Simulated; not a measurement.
In the unnamed program at the PBE level (PAW), IrPtN2 in the trigonal phase (R-3m; Ir on 3b, Pt on 3a, N on 6c) relaxes to a = 2.985 Å, c = 18.646 Å. Ir has 6 nearest neighbours from 2.06 Å (octahedral); Pt has 2 nearest neighbours from 1.98 Å (linear). Against the elements it lies at 0.63 eV/atom, with no fitted shifts.

Electronic character: metallic (no gap). The magnetic state found is non-magnetic (starting moments vanished).

An equation-of-state fit gives a bulk modulus of 207 GPa.

The start of the workflow was typed in or built on a structure type; neither database checked (COD, Materials Project) lists it. Whether it is the stable phase at ambient conditions was not checked. The PBE relaxation kept the symmetry of its start; its stability against distortions is not shown here. The workflow began spin-polarised and lost its moments. Its formation energy is positive at this level, so the cell may be metastable or incomplete. The references are the lowest solids computed at this level, not always the standard phases (solids in place of the gases). Spin–orbit coupling is left out wherever it is not named.

Potentials: the later of the program's two PAW sets.
